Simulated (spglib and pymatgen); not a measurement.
## RbGdSe₂ in R-3m

Space group R-3m, hexagonal axes (No. 166); a = 4.2719 Å, b = 4.2719 Å, c = 23.8260 Å, α = 90.00°, β = 90.00°, γ = 120.00°

| atom | site | symmetry | x | y | z |
|---|---|---|---|---|---|
| Rb | 3a | -3m | 0.0000 | 0.0000 | 0.0000 |
| Gd | 3b | -3m | 0.0000 | 0.0000 | 0.5000 |
| Se | 6c | 3m | 0.0000 | 0.0000 | 0.2325 |

Expand the sites to the full conventional cell.

12 atoms, in fractional coordinates:

```
atom       x       y       z
----  ------  ------  ------
Rb    0.0000  0.0000  0.0000
Rb    0.3333  0.6667  0.6667
Rb    0.6667  0.3333  0.3333
Gd    0.0000  0.0000  0.5000
Gd    0.3333  0.6667  0.1667
Gd    0.6667  0.3333  0.8333
Se    0.0000  0.0000  0.2325
Se    0.0000  0.0000  0.7675
Se    0.3333  0.6667  0.4342
Se    0.3333  0.6667  0.8992
Se    0.6667  0.3333  0.1008
Se    0.6667  0.3333  0.5658
```

The structure is the DFT-relaxed one (GGA, GGA+U or r2SCAN) of Materials Project entry mp-10781. (spglib and pymatgen; tolerance 0.01 Å.)
